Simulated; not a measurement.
Fe3SiTe2:
```
Fe3SiTe2
1.0
    3.96815     0.00000     0.00000
   -1.98408     3.43652     0.00000
    0.00000     0.00000    37.00000
Fe Si Te
3 1 2
Direct
  0.00000   0.00000   0.53280
  0.00000   0.00000   0.46720
  0.33333   0.66667   0.50000
  0.66667   0.33333   0.50000
  0.33333   0.66667   0.56959
  0.33333   0.66667   0.43041
```
The run is spin-polarised; directions of the spins, atom by atom: ↑ ↑ ↑ 0 0 0.
Free-standing layer in the xy plane with vacuum along z and no interaction between images.

Relaxed with PBE.

Question: All from PBE in a plane-wave PAW code, unless another level is named. Give the electronic character.

Answer: metallic.

Question: And the work function?

Answer: 4.00 eV.

Space group P-6m2 (Fe3GeTe2-type). The layer was typed in or built on a layer type; whether it exists free-standing was not checked. The PBE relaxation kept the symmetry of its start; whether a distortion lowers the energy is not shown. The final state is ferromagnetic, not a proven ground state. No Hubbard U is applied. Scalar-relativistic: spin–orbit coupling is off unless named, which matters more the heavier the elements.

Potentials: the later of the program's two PAW sets.
